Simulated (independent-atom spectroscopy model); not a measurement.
**Cr₃Ga: calculated X-ray and electron spectroscopy data**

Density 7.446 g/cm³ (from a cell in the Crystallography Open Database); formula mass 226 g/mol; mass fractions Cr 69.1 %, Ga 30.9 %.

**Core-loss edges.** Calculated core-loss signals from Born partial cross sections, each subshell integrated from its own tabulated edge; fine structure, white lines and giant resonances are missing. Listed are K, p, d and f edges from 35 to 3200 eV; where a pair is split by more than 0.35 of the window only the lower edge is given, and overlap of windows is ignored.

Conditions: 200 keV beam, collection semi-angle 50 mrad, window 50 eV.

```tsv
edge (eV)	assignment	relative intensity	cross section (b)
42	Cr M2,3	100.0	55800
100	Ga M2,3	6.5	10800
574	Cr L2,3	6.3	3500
1116	Ga L3	0.29	486
```

**X-ray optical constants.** Calculated from Henke scattering factors for independent atoms, n = 1 − δ + iβ; rough below about 100 eV and near edges. The attenuation length counts photoabsorption alone, and no critical angle is given where β exceeds 0.3 δ.

| hν (eV) | δ | β | attenuation length (μm) | critical angle (°) |
| --- | --- | --- | --- | --- |
| 676.8 | 2.006e-03 | 1.304e-03 | 0.112 | – |
| 2293.2 | 2.667e-04 | 3.682e-05 | 1.17 | 1.32 |
| 2984.3 | 1.563e-04 | 1.396e-05 | 2.37 | 1.01 |
| 3050 | 1.495e-04 | 1.288e-05 | 2.51 | 0.991 |
| 3180 | 1.373e-04 | 1.104e-05 | 2.81 | 0.949 |
| 4510.8 | 6.662e-05 | 3.018e-06 | 7.25 | 0.661 |
| 5414.7 | 4.496e-05 | 1.529e-06 | 11.9 | 0.543 |
| 10600 | 1.228e-05 | 1.012e-06 | 9.20 | 0.284 |
| 12398.4 | 9.214e-06 | 5.686e-07 | 14.0 | 0.246 |
| 20900 | 3.265e-06 | 7.905e-08 | 59.7 | 0.146 |

The total electron density is 2.05 per Å³.

**Electron-excited X-ray lines.** Calculated thin-foil intensities (RBEB ionisation, xraylib yields and rates) for an ideal detector. Only a fixed set of main lines is modelled (Kα, Kβ; from Sc Lℓ, Lη, Lα, Lβ1-4,6,15, Lγ1-3; from Gd Mα and Mβ, which are rough), and Siegbahn partners within 80 eV are merged at their weighted mean. Lines under 0.5 % are left out.

Conditions: 200 keV beam, spectrum up to 20 keV.

Peaks as energy (keV) (assignment, relative intensity): 0.500 (Cr Lℓ, 8.1), 0.510 (Cr Lη, 2.4), 0.572 (Cr Lα1,2, 51.1), 0.581 (Cr Lβ1, 16.0), 0.652 (Cr Lβ3,4, 3.6), 0.957 (Ga Lℓ, 1.6), 0.984 (Ga Lη, 0.66), 1.098 (Ga Lα1,2, 30.7), 1.125 (Ga Lβ1, 14.0), 1.193 (Ga Lβ3,4, 1.7), 5.412 (Cr Kα1,2, 100.0), 5.947 (Cr Kβ1,3, 12.9), 9.243 (Ga Kα1,2, 28.3), 10.263 (Ga Kβ1,3, 4.0).

**Photoelectron survey.** Simulated without chemical shifts from Dirac-Slater cross sections, dipole angular factors and TPP-2M paths; analyser transmission is flat. The TPP-2M gap parameter is set to 0, which shortens the paths if the solid is an insulator. Listed are full shells bound by more than 14 eV, with kinetic energy above 150 eV and area above 1 % of the strongest (a doublet is listed only if both partners pass the cuts on binding and kinetic energy, and then whole if its stronger partner passes 1 %); Auger lines and the 2s levels of N, O and F are left out, and shallow levels are bands in real solids.

Conditions: photon energy 1486.7 eV, 45° between source and analyser.

| binding energy (eV) | assignment | relative intensity |
| --- | --- | --- |
| 18.7 | Ga 3d | 7.2 |
| 42.2 | Cr 3p | 21.8 |
| 74.1 | Cr 3s | 10.0 |
| 100.0 | Ga 3p3/2 | 12.5 |
| 103.5 | Ga 3p1/2 | 6.5 |
| 159.5 | Ga 3s | 6.1 |
| 574.1 | Cr 2p3/2 | 100.0 |
| 583.8 | Cr 2p1/2 | 51.5 |
| 696.0 | Cr 2s | 43.3 |
| 1116.4 | Ga 2p3/2 | 50.5 |
| 1143.2 | Ga 2p1/2 | 25.0 |
| 1299.0 | Ga 2s | 9.0 |
